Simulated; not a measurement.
Ba (bcc, W type)

```
CELL_PARAMETERS angstrom
     -2.44026     2.44026     2.44026
      2.44026    -2.44026     2.44026
      2.44026     2.44026    -2.44026
ATOMIC_POSITIONS crystal
  Ba 0.00000 0.00000 0.00000
```

This relaxed cell (volume V₀) is scaled evenly in all directions, its shape held. Symmetry pins the atoms to their sites.

Method: PBEsol (plane waves to 420 eV, PAW, scalar-relativistic). k mesh 14×14×14 (Γ-centred), Fermi-Dirac smearing 0.05 eV. The energy includes the smearing's −TS. Compression counts positive. Ba was relaxed with its symmetry unable to fall. The relaxation of Ba began in Cmcm and ended in this group. ΔE is measured from the relaxed starting cell. The last digit holds for this mesh only.

```tsv
V (Å³/atom)	ΔE (meV/atom)
52.313	19.1
53.766	10.4
55.220	4.5
56.673	1.1
58.126	0.0
59.579	1.0
61.032	withheld
62.485	8.6
63.939	14.7
```

### Question
Fit a third-order Birch-Murnaghan form (E₀, V₀, B₀, B₀′ free) to the given rows and predict ΔE at V = 61.032.

### Answer
Least squares on the 8 given rows: ΔE = E₀ + (9V₀B₀/16)·y²·[2 + (B₀′ − 4)y], y = (V₀/V)^(2/3) − 1, with V₀ = 58.128 Å³/atom, B₀ = 9.199 GPa (160.2 GPa = 1 eV/Å³; the term in eV is multiplied by 1000), B₀′ = 2.88, E₀ = 0.02 meV/atom; root-mean-square residual 0.03 meV/atom. At 61.032 the fit gives 3.9 meV/atom; the calculation gives 3.9 meV/atom, the same to the digits shown. For the pressure the fit gives -0.4 GPa against the computed -0.4 GPa.

(A scan under strain: stresses follow from slopes of the energy per volume, elastic moduli from its curvatures.)
